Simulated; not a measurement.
According to r²SCAN (plane waves, PAW), Te$_{2}$Ru in the orthorhombic phase (Pnnm; Te on 4g, Ru on 2a) relaxes to a = 5.334 Å, b = 6.441 Å, c = 4.039 Å. Te has 4 nearest neighbours from 2.64 Å (tetrahedral); Ru has 6 nearest neighbours from 2.64 Å (octahedral). Its formation energy from the elements is -0.40 eV/atom, with no fitted shifts.

It is gapped at this level: 0.52 eV (indirect). The hole mass is 0.30, 0.34, 0.76 mₑ (principal values).

The bulk modulus is 114 GPa. Bader charges are Te +0.03, Ru -0.05 e.

The workflow started from a Materials Project entry (that database holds measured and hypothetical structures alike); the Crystallography Open Database files this formula in space group No. 58, but the cells were not matched. Whether it is the stable phase at ambient conditions was not checked. The r²SCAN relaxation kept the symmetry of its start; its stability against distortions is not shown here. No spin polarisation was allowed. The references are the lowest solids computed at this level, not always the standard phases. Scalar-relativistic: spin–orbit coupling is off unless named, which matters more the heavier the elements.

Potentials: the later of the program's two PAW sets.
